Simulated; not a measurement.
LaBr2: reading a single point

```
Br La
1.0
     6.71371    0.00000    0.00000
     0.00000    7.00637    0.00000
     0.00000    0.00000    4.42754
Br La
4 2
Direct
  0.27500 0.32500 0.00000
  0.72500 0.67500 0.00000
  0.77500 0.17500 0.50000
  0.22500 0.82500 0.50000
  0.00000 0.00000 0.00000
  0.50000 0.50000 0.50000
```

The numbers come from plane-wave PAW DFT: PBE, no spin polarisation, 420 eV, 4×4×6 Γ-centred k points, cold occupations (width 0.0143 eV). Nothing was relaxed.

**Stress.** The pressure is 3.9 GPa (compression positive), so with the atoms held at these fractions the cell would first expand. The principal stresses 2.4, 4.5, 4.8 GPa differ, so its shape would change too.
**Charges.** Bader charges in e: La +1.56, Br -0.78. In the mean La gives up most and Br takes most.
**Electronic structure.** It is a metal, with about 7.9 states/eV a cell as the mean within 0.25 eV of the Fermi level, mostly La d (70 %) and La f (21 %).
**Contacts.** Br–La at 2.93 Å: least valence density 0.27 e/Å³ and ELF 0.22 there. These are pseudo-fields; inside the PAW spheres they differ from the all-electron ones.
**Formation energy.** -1.57 eV an atom against the elements' usual phases (free molecules for gases, crystals otherwise, with no correction for O₂ or N₂), so it is bound against them; other compounds may still compete. Relaxing would lower it.
**Forces.** The largest is on Br1 (and as large on other atoms): 0.41 eV/Å, components (-0.37, -0.17, 0.00). It makes 26° with the line to a nearest neighbour, La5 at 2.93 Å, pointing towards it.

Origin: a known structure type with other elements, at an estimated volume, so it need not be a known compound. Caveats: many states at the Fermi level without spin polarisation, so a magnetic state may lie lower; f levels without a U or exact exchange are poorly placed.

The run behind this (6 atoms in its input) needed 69 s of wall time on one thread (processor not recorded). The program was a development build.
